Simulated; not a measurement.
Pr:
```
CELL_PARAMETERS angstrom
      3.22396     0.00000     0.00000
     -1.61198     2.79203     0.00000
      0.00000     0.00000     7.50423
ATOMIC_POSITIONS crystal
  Pr 0.00000 0.79161 0.83333
  Pr 0.20839 0.20839 0.50000
  Pr 0.79161 0.00000 0.16667
```
The run started spin-polarised and ended ferromagnetic.

Relaxed with PBEsol. Special points in fractions of this cell's reciprocal vectors: Γ (0.000, 0.000, 0.000); M (0.500, 0.000, 0.000); K (0.333, 0.333, 0.000); A (0.000, 0.000, 0.500); L (0.500, 0.000, 0.500); H (0.333, 0.333, 0.500).

Question: List the band energies nearest the Fermi level at these points for PBEsol (plane waves, PAW).

Answer: In eV from the Fermi level; about four levels below and three above (degenerate sets whole), none deeper than 8.9 eV; points with the same levels are listed once.

```tsv
k	below	above
Γ ↑	-0.26 -0.18 -0.01 -0.01	0.06 0.20 0.24 0.24
M ↑	-0.45 -0.30 -0.27 -0.15	0.04 0.07 0.08
K ↑	-0.31 -0.31 -0.31 -0.07 -0.03 -0.03	0.12 0.12 0.19
A ↑	-0.33 -0.33 -0.21 -0.03	0.00 0.00 0.16 0.16
L ↑	-0.30 -0.08 -0.05 0.00	0.05 0.16 0.21
H ↑	-0.19 -0.12 -0.12 -0.04	0.26 0.26 0.49 0.49
Γ ↓	-2.37 -1.58 -1.58	0.34 0.45 0.45
M ↓	-1.90 -1.59 -1.05 -0.73	0.46 0.77 0.91
K ↓	-1.57 -1.51 -1.51	0.55 0.75 0.82 0.82
A ↓	-1.71 -1.71 -1.51	0.28 0.28 0.35
L ↓	-2.25 -1.43 -1.25 -0.25	0.35 0.65 0.69
H ↓	-1.46 -1.46	0.07 0.26 0.26
```

Space group P3_221. The workflow started from a Materials Project entry (that database holds measured and hypothetical structures alike); the Crystallography Open Database copy checked does not list it. It is not the phase usual at ambient conditions (space group No. 194). The PBEsol relaxation kept the symmetry of its start; whether a distortion lowers the energy is not shown. The final state is ferromagnetic, the only order run, not a proven ground state. Caveat: open 4f shells can settle in a state that is not the lowest. No Hubbard U is applied. Spin–orbit coupling is left out wherever it is not named.

Potentials: the later of the program's two PAW sets.
